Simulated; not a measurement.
Input:

TbSb:
```xyz
2
Lattice="0.0000 3.1194 3.1194 3.1194 0.0000 3.1194 3.1194 3.1194 0.0000" Properties=species:S:1:pos:R:3 pbc="T T T"
Tb     3.1194     3.1194     3.1194
Sb     0.0000     0.0000     0.0000
```
Starting moments (μB, in the order of the atoms Tb Sb): 6.0 -0.1.

This is the r²SCAN-relaxed structure.

All from r²SCAN (plane waves, PAW), unless another level is named. Predict the electronic character.

metallic (no gap).

Give the density of states at the Fermi level.

0.06 states/eV per atom (mean over ±0.08 eV).

Space group Fm-3m (rock salt). The workflow started from an entry of the Crystallography Open Database (COD). Whether it is the stable phase at ambient conditions was not checked. Symmetry was held in the r²SCAN relaxation; its stability against distortions is not shown here. Magnetic state: ferromagnetic, the only order run, not a proven ground state. The cell computed holds one magnetic atom, so no antiferromagnetic order was within reach. Caveat: open 4f shells can settle in a state that is not the lowest. Other orbital occupations within this spin state were not tried. No Hubbard U is applied. Scalar-relativistic: spin–orbit coupling is off unless named, which matters more the heavier the elements.

Potentials: the later of the program's two PAW sets.
